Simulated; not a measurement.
**Question.** Name crystals whose computed values (the unnamed program at the PBEsol level (PAW)) fall in these windows: highest Γ mode, no LO–TO term (cm⁻¹) 210 to 270; Θ_D (K) 290 to 370; B₀ by P(V) fit (GPa) 170 to 230.

**Answer.** 

| crystal | highest Γ mode, no LO–TO term (cm⁻¹) | Θ_D (K) | B₀ by P(V) fit (GPa) |
|---|---|---|---|
| Nb3Au, A15 (Cr3Si type) | 242 | 334 | 200 |
| ScPt3, Cu3Au type | 235 | 338 | 228 |
| Cu3Pt, Cu3Au type | 240 | 325 | 198 |
| Ta3Sb, A15 (Cr3Si type) | 218 | 310 | 202 |
| Cu3Pd, Cu3Au type | 250 | 351 | 177 |
Others may fit too.

Standing as an ambient phase not checked: Nb3Au, A15 (Cr3Si type); ScPt3, Cu3Au type; Cu3Pt, Cu3Au type; Ta3Sb, A15 (Cr3Si type); Cu3Pd, Cu3Au type. All cells were relaxed under the symmetry of their starts (and spin orders); stability against distortions was not tested throughout. Rows with no word on spin ran without spin polarisation. Scalar-relativistic: spin–orbit coupling is off unless named, which matters more the heavier the elements.

Potentials: the later of the program's two PAW sets.
